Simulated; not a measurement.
Cl (molecular I2 type), relaxed and computed with several functionals (plane waves, PAW).

```
functional  a (Å)  c (Å)  V (Å³/atom)  gap (eV)
----------  -----  -----  -----------  --------
PBEsol      6.940  8.006        26.94      2.02
r²SCAN      6.532  8.267        27.94      2.65
LDA         6.187  7.795        22.38      1.86
r²SCAN+D4   6.369  8.193        26.58      2.62
```

Relaxed far from the usual cell of the phase: Cl, molecular I2 type with LDA (volume too small) and with PBEsol (a too long). Gas or liquid at ambient conditions: Cl, molecular I2 type. Weakly bound layers, chains or molecules computed without a dispersion correction, so cells and soft constants are ill determined: Cl, molecular I2 type with PBEsol; Cl, molecular I2 type with r²SCAN; Cl, molecular I2 type with LDA. All cells were relaxed under the symmetry of their starts (and spin orders); stability against distortions was not tested throughout.

Potentials: the earlier of the program's two PAW sets. The files were generated under PBE; for other functionals the program regenerates the frozen cores, and for LDA and PBEsol the local potential too.

The program is a plane-wave DFT code.
